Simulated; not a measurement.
Unnamed-code input:

Unnamed-code input:
```yaml
crystal:
  lattice:
    - [2.737532729, 0.0, 0.0]
    - [-1.3687663645, 2.370772887, 0.0]
    - [0.0, 0.0, 4.3195234473]
  atoms:
    - { symbol: Os, position: [0.3333333333, 0.6666666667, 0.75] }
    - { symbol: Os, position: [0.6666666667, 0.3333333333, 0.25] }
kpoints:
  mp_grid: { grid: [17, 17, 10] }
basis: { xc_grid: 2 }
hamiltonian:
  xc: pbe
  dispersion: d3bj
  pseudopotentials: { kind: paw }
scf:
  occupations: { method: gaussian, width: 0.1 }
relax:
  f_tol: 0.01
  max_steps: 60
  cell: { stress_tol: 0.015 }
output: { eigenvalues: true }
```

Output (shortened):

```
Relaxation: its limit of steps is 60 (relax.max_steps)
Pseudopotentials: kind: paw
Pseudopotential: Os, paw, valence charge 16
Functional definition: PBE
Crystal: 2 atoms, lattice volume = 28.034 Å³
Basis set: ecut = 420 eV, 537 PW (Γ), exchange–correlation on 40×40×60 points (8 copies of the dense FFT grid, shifted against one another)
Bands: 20, of which v1, the nominal top of the filled ones, is band 16 counted from 1 (15 counted from 0)
Symmetry: 24 space group operations
Space group: P63/mmc (ITA 194), of the structure as read, at distance tolerance 3.0e-5 Å
k-points: 198 of 2890
Initial wavefunctions: pseudopotential atomic-orbital guess
Eigensolver: davidson
Functional: x = pbe(κ = 0.804, μ = 0.2195149727645171), c = pbe(β = 0.06672455060314922)
all-band conjugate gradients solve this SCF's bands
SCF 1 converged in 6 iterations: F = -22770.390538 eV  dr2 = 2.43e-10
relax step   1: F+E_penalty+E_count = -22770.39053841 eV  Δ(F+E_penalty+E_count) = +0.000e0 eV  max|allowed force component| = 1.064e-16 eV/Å  Δτ_max = 0.0000 Å  P = -0.065 GPa  Ω = 28.034 Å³  (6 SCF iters, dr2 threshold 1.00e-7 eV, accepted)
density extrapolation: transplant  |δρ|_rms = 4.127e-2 e/Å³  SAD shift = 3.648e-3 e/Å³
Crystal: 2 atoms, lattice volume = 28.012 Å³
Initial density: handed on by an earlier stage of this run
Initial wavefunctions: those handed on with the density
SCF 2 converged in 6 iterations: F = -22770.390479 eV  dr2 = 7.30e-14
relax step   2: F+E_penalty+E_count = -22770.39047906 eV  Δ(F+E_penalty+E_count) = +5.935e-5 eV  max|allowed force component| = 8.327e-17 eV/Å  Δτ_max = 0.0000 Å  P = +0.200 GPa  Ω = 28.012 Å³  energy of the carried Pulay correction = +1.050e-5 eV  (6 SCF …
density extrapolation: transplant  |δρ|_rms = 4.125e-2 e/Å³  SAD shift = 2.235e-3 e/Å³
Crystal: 2 atoms, lattice volume = 28.028 Å³
SCF 3 converged in 6 iterations: F = -22770.390593 eV  dr2 = 4.34e-14
relax step   3: F+E_penalty+E_count = -22770.39059269 eV  Δ(F+E_penalty+E_count) = -5.428e-5 eV  max|allowed force component| = 8.789e-17 eV/Å  Δτ_max = 0.0000 Å  P = -0.003 GPa  Ω = 28.028 Å³  energy of the carried Pulay correction = +2.542e-6 eV  (6 SCF iters, accepted)
Crystal: 2 atoms, lattice volume = 28.028 Å³
Initial wavefunctions: pseudopotential atomic-orbital guess (no wavefunctions were taken with the density)
SCF 4 converged in 8 iterations: F = -22770.390590 eV  dr2 = 1.03e-17
relax step   4: F+E_penalty+E_count = -22770.39058953 eV  Δ(F+E_penalty+E_count) = +3.164e-6 eV  max|allowed force component| = 6.939e-17 eV/Å  Δτ_max = 0.0000 Å  P = -0.003 GPa  Ω = 28.028 Å³  stress off target by 2.93e-3 GPa  SCF on the basis re-selected at …
SCF converged after 8 iterations
Stability not checked: this state was not tested for a lower state beside it, because too few of the mixer's solves of this state at the end of the SCF gave a …
Free energy (F): -22770.390590 eV
Harris-Foulkes:  -22770.390590 eV  (|F-HF|=3.64e-12)
Internal energy: -22770.383668 eV  (E = F + TS)
E sigma→0 (E₀):  -22770.387129 eV
Entropy (-TS):   -0.006922 eV (-3.461 meV/atom)
Fermi energy:    26.013929 eV
--- Per-component energies (eV) ---
  E_band       = -131.477689
  E_kinetic    = 1124.633110
  E_local      = -1569.678927  (includes V_loc(G=0)·N_el)
  E_nonlocal   = -3.774659
  E_hartree    = 652.645879
  E_xc         = -534.007021
  E_vxc        = -568.932760  (∫ρ·V_xc dr)
  E_paw        = -18023.645966  (= ΣΔE_a)
  E_vpaw       = -419.016039  (= ΣTr[D̂ρ^β])
  E_aug_tail   = -0.000173  (compensation charges beyond the density's cutoff)
  E_ewald      = -4415.249056
  E_disp       = -1.306856  (pairwise vdW)
  E_smearing   = -0.006922  (= −TS)
  E_closure    = 0.000000  (closes the sum)
  Σ components = -22770.390590   (vs F -22770.390590, Δ=0.00e0)
--- Forces (eV/Å), atoms counted from 1 ---
  atom   1  Os     0.00000000     0.00000000     0.00000000
  atom   2  Os     0.00000000     0.00000000     0.00000000
  max |Σ_I F_I| component: 2.78e-17 eV/Å
--- Stress (GPa, compression-positive) ---
       -0.002927       0.000000       0.000000
        0.000000      -0.002927       0.000000
        0.000000       0.000000      -0.002358
  P = ⅓ Tr σ = -0.0027 GPa (-0.027 kbar)
  The stress holds the Pulay correction. Without it, at fixed plane waves, as pw.x and ABINIT print it: P = -0.0958 GPa
  The stress includes an estimate of the error left by incomplete SCF convergence (largest component  0.0000 GPa; it does not cover the PAW one-centre terms).
--- Band table (eV; the first three rows and the last of 198) ---
  k-point 0: bands = ["-60.6452", "-60.5296", "-20.6562", "-19.7299", "-19.7299", "-19.5525", "-19.5525", "-19.4926", "15.0241", "18.1700", "22.9040", "22.9040", "23.1658", "23.7455", "23.7455", "24.4014", "24.4014", "25.9756", "27.6511", "27.6511"]
  k-point 1: bands = ["-60.6424", "-60.5324", "-20.6294", "-19.7257", "-19.7257", "-19.5570", "-19.5570", "-19.5230", "15.1498", "18.1872", "22.8236", "22.8236", "23.0923", "23.6626", "23.6626", "24.5938", "24.5938", "25.5616", "27.6691", "27.6691"]
  k-point 2: bands = ["-60.6342", "-60.5407", "-20.5510", "-19.7132", "-19.7132", "-19.6103", "-19.5697", "-19.5697", "15.5154", "18.2163", "22.6818", "22.6818", "22.8929", "23.4481", "23.4481", "24.5976", "25.0616", "25.0616", "27.6776", "27.6776"]
  k-point 197: bands = ["-60.5230", "-60.5230", "-20.4287", "-20.4287", "-20.1462", "-20.1462", "-19.7023", "-19.7023", "20.0264", "20.0264", "21.0828", "21.0828", "22.5132", "22.5132", "24.6157", "24.6157", "27.6352", "27.6352", "33.9469", "33.9469"]
  band table: 20 of 20 bands, residual norms ≤ 1.0e-3 eV
--- Relaxed structure (3 steps of the walk, 2 accepted, 1 SCFs on fresh bases) ---
  F+E_penalty+E_count = -22770.39058953 eV   max|allowed force component| = 6.939e-17 eV/Å   (the final SCF, on the basis selected at the relaxed cell)
to start a new deck from the relaxed geometry:
  cell:  # Å, volume = 28.0282 Å³
    - [2.736240785141717, 0.0, 0.0]
    - [-1.3681203925708585, 2.369654030803805, 0.0]
    - [0.0, 0.0, 4.322702338071809]
  atoms:
    - { symbol: Os, position: [0.3333333333333333, 0.6666666666666666, 0.7500000000000001] }
    - { symbol: Os, position: [0.6666666666666665, 0.3333333333333333, 0.25] }
```

Cost: around 30 core-seconds (rough) on shared cores.

Space group P6_3/mmc (hcp (Mg type)). Symmetry was held in the PBE+D3(BJ) relaxation. The run is not spin-polarised. The pairwise dispersion correction was not fitted to metals. Scalar-relativistic: spin–orbit coupling is off unless named, which matters more the heavier the elements.

Potentials: the later of the program's two PAW sets.

The unnamed code is a plane-wave DFT program.
